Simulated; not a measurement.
A run. Input:

Input:
```yaml
crystal:
  lattice:
    - [2.6254791702, 0.0, 0.0]
    - [-1.3127395851, 2.2737316585, 0.0]
    - [0.0, 0.0, 26.0]
  periodic: [true, true, false]
  atoms:
    - { symbol: Ta, position: [0.0, 0.0, 0.5] }
kpoints:
  mp_grid: { grid: [30, 30, 1] }
basis: { xc_grid: 2 }
hamiltonian:
  xc: pbe
  pseudopotentials: { kind: paw }
scf:
  occupations: { method: gaussian, width: 0.1 }
relax:
  f_tol: 0.005
  max_steps: 150
output:
  eigenvalues: true
  stress: true
  write_potential: true
  volumetric_format: []
```

Output (shortened):

```
WARN output.stress: scf.convergence.dr2_threshold = 1e-7 eV (the SCF's general default) is looser than the 1e-10 eV advised for a printed stress (1e-10 eV for …
Pseudopotential: Ta, paw, valence charge 13
Functional definition: PBE
Crystal: 1 atoms, lattice volume = 155.211 Å³
Basis set: ecut = 420 eV, 3093 PW (Γ), exchange–correlation on 36×36×360 points (8 copies of the dense FFT grid, shifted against one another)
Bands: 11, of which v1, the nominal top of the filled ones, is band 7 counted from 1 (6 counted from 0)
Symmetry: 24 space group operations
Space group: P6/mmm (ITA 191), of the structure as read, at distance tolerance 5.4e-5 Å
k-points: 91 of 900
SCF iter   1: F=—  HF=-9929.755196 eV  |F-HF|=—  |Δ(HF+E_count)|=         —  Δρ=4.62e-3  dr2=3.71e-2  ethr=1.77e-3  ⟨swp⟩=10.2  Hψ=9451  notcnv=0
preconditioner: auto → LDOS
SCF iter   2: F=—  HF=-9929.752491 eV  |F-HF|=—  |Δ(HF+E_count)|=   2.71e-3  Δρ=8.38e-4  dr2=1.24e-3  ethr=2.85e-4  ⟨swp⟩=3.8  Hψ=2688  notcnv=0  defer=31
SCF iter   3: F=—  HF=-9929.754056 eV  |F-HF|=—  |Δ(HF+E_count)|=   1.56e-3  Δρ=3.18e-4  dr2=2.40e-4  ethr=9.57e-6  ⟨swp⟩=3.7  Hψ=2401  notcnv=0  defer=31
SCF iter   4: F=—  HF=-9929.754156 eV  |F-HF|=—  |Δ(HF+E_count)|=   1.00e-4  Δρ=8.07e-5  dr2=1.23e-5  ethr=1.85e-6  ⟨swp⟩=3.4  Hψ=1797  notcnv=0  defer=31
SCF iter   5: F=—  HF=-9929.754182 eV  |F-HF|=—  |Δ(HF+E_count)|=   2.65e-5  Δρ=8.20e-6  dr2=1.05e-7  ethr=9.45e-8  ⟨swp⟩=3.7  Hψ=1990  notcnv=0  defer=31
iter 6 did not close the SCF: its close was put off until two iterations running show no level that it waits for move by more than its bar …
SCF iter   6: F=-9929.754183 eV  HF=-9929.754183 eV  |F-HF|=1.09e-7  |Δ(HF+E_count)|=   3.83e-7  Δρ=2.29e-6  dr2=7.39e-9  ethr=7.69e-10  ⟨swp⟩=25.8  Hψ=11846  notcnv=0
iter 7 did not close the SCF: its close was put off until two iterations running show no level that it waits for move by more than its bar …
SCF iter   7: F=-9929.754183 eV  HF=-9929.754183 eV  |F-HF|=6.55e-10  |Δ(HF+E_count)|=   1.08e-7  Δρ=7.47e-7  dr2=1.43e-9  ethr=5.69e-11  ⟨swp⟩=11.7  Hψ=7772  notcnv=0
SCF iter   8: F=-9929.754183 eV  HF=-9929.754183 eV  |F-HF|=8.33e-10  |Δ(HF+E_count)|=  5.60e-10  Δρ=1.42e-7  dr2=8.26e-11  ethr=1.10e-11  ⟨swp⟩=10.5  Hψ=7625  notcnv=0
SCF 1 converged in 8 iterations: F = -9929.754183 eV  dr2 = 8.26e-11
relax step   1: F+E_penalty+E_count = -9929.75418291 eV  Δ(F+E_penalty+E_count) = +0.000e0 eV  max|allowed force component| = 0.000e0 eV/Å  Δτ_max = 0.0000 Å  (8 SCF iters, accepted)
WARN: The output density's exchange-correlation potential varies sharply where the density is thin …
SCF converged after 8 iterations
Free energy (F): -9929.754183 eV
Harris-Foulkes:  -9929.754183 eV  (|F-HF|=8.33e-10)
Internal energy: -9929.745277 eV  (E = F + TS)
E sigma→0 (E₀):  -9929.749730 eV
Entropy (-TS):   -0.008906 eV (-8.906 meV/atom)
Fermi energy:    -5.174734 eV
--- Per-component energies (eV) ---
  E_band       = -416.136795
  E_kinetic    = 367.762936
  E_local      = -15658.472804  (includes V_loc(G=0)·N_el)
  E_nonlocal   = 17.260481
  E_hartree    = 7586.928497
  E_xc         = -217.619797
  E_vxc        = -202.912514  (∫ρ·V_xc dr)
  E_paw        = -8397.326610  (= ΣΔE_a)
  E_vpaw       = -113.632845  (= ΣTr[D̂ρ^β])
  E_aug_tail   = 0.000145  (compensation charges beyond the density's cutoff)
  E_ewald      = 6371.721874
  E_smearing   = -0.008906  (= −TS)
  E_closure    = 0.000000  (closes the sum)
  Σ components = -9929.754183   (vs F -9929.754183, Δ=0.00e0)
  [band-id]    e_kinetic+e_local+e_nonlocal+2·e_hartree+e_vxc+e_vpaw+e_augmentation_tail = -416.137606   (vs E_band -416.136795, Δ=-8.12e-4)
--- Forces (eV/Å), atoms counted from 1 ---
  atom   1  Ta     0.00000000     0.00000000     0.00000000
  max |Σ_I F_I| component: 0.0 eV/Å
--- 2D stress c σ (N/m, compression-positive) ---
        8.468583       0.000000       0.000000
        0.000000       8.468583       0.000000
        0.000000       0.000000       0.000000
  P = ½ c Tr σ = 8.4686 N/m
--- Band table (eV; the first three rows and the last of 91) ---
  k-point 0: bands = ["-72.7043", "-39.4494", "-38.0005", "-38.0005", "-11.6501", "-6.6045", "-4.8355", "-4.1908", "-4.1908", "-0.4027", "-0.1283"]
  k-point 1: bands = ["-72.7013", "-39.4452", "-38.0303", "-38.0069", "-11.5804", "-6.5748", "-4.8512", "-4.2580", "-4.1320", "-0.3716", "-0.1519"]
  k-point 2: bands = ["-72.6923", "-39.4328", "-38.1181", "-38.0258", "-11.3755", "-6.4866", "-4.9020", "-4.4458", "-3.9563", "-0.2783", "-0.2474"]
  k-point 90: bands = ["-72.3828", "-39.7144", "-39.7144", "-39.0035", "-5.7032", "-5.7032", "-5.0895", "-5.0895", "-2.3681", "5.1851", "5.3829"]
--- Relaxed structure (1 steps of the walk, 1 accepted, 0 SCFs on fresh bases) ---
  F+E_penalty+E_count = -9929.75418291 eV   max|allowed force component| = 0.000e0 eV/Å
  cell:  # Å, volume = 155.2105 Å³
    - [2.625479170199949, 0.0, 0.0]
    - [-1.3127395850999746, 2.273731658500044, 0.0]
    - [0.0, 0.0, 26.0]
  atoms:
    - { symbol: Ta, position: [0.0, 0.0, 0.5] }
```

Cost: roughly 22 core-seconds on shared cores.

This run is a variant of the relaxed cell: strain -4 % along x, -4 % along y, atoms relaxed.

The layer was typed in or built on a layer type; whether it exists free-standing was not checked. It is flat by the symmetry kept. The strained cell keeps its size and symmetry.

Potentials: the later of the program's two PAW sets.

The program is a plane-wave DFT code.
